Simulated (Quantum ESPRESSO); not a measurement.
```
BiBrO
1.0
    3.92783     0.00000     0.00000
    0.00000     3.92783     0.00000
    0.00000     0.00000     8.39432
Bi Br O
2 2 2
Direct
  0.00000   0.50000   0.85144
  0.50000   0.00000   0.14856
  0.50000   0.00000   0.66529
  0.00000   0.50000   0.33471
  0.00000   0.00000   0.00000
  0.50000   0.50000   0.00000
```
The geometry is a computed Materials Project entry, not a measured one. It is BiBrO in P4/nmm; whether this form has been observed was not checked. Stability against distortions was not tested. Forces on the atoms reach 0.27 eV/Å at this level. The layers lie 2.8 Å apart; this gap hangs on dispersion, and neither it nor the stacking was checked against the measured crystal.

A lattice sum over point charges, one formal value an element (Bi +3, Br -1, O -2), with no Sternheimer factor, costs far less than a self-consistent run. Taken along the main axis of each site's self-consistent tensor, it gives:

```tsv
site	V along that axis, point charges (a.u.)
Bi (atoms 1, 2)	0.006
Br (atoms 3, 4)	-0.016
O (atoms 5, 6)	0.017
```

Q: How do the values of the PAW reconstruction of the field gradient on a scalar-relativistic PBE ground state (a modified build of Quantum ESPRESSO, JTH datasets) compare?

A: 
```
site  Vzz, PAW (a.u.)  PAW over point charges
----  ---------------  ----------------------
Bi             -0.914                    -140
Br             -0.596                      37
O              -0.064                    -3.8
```
Along that axis the sign differs on Bi, O.  Cores are frozen. Against all-electron runs on small test molecules, this scheme's |Vzz| missed by −5 % on Br, −2 to +6 % on O. Bi had no test against all-electron runs. Spin–orbit coupling is left out, a limit on Bi.
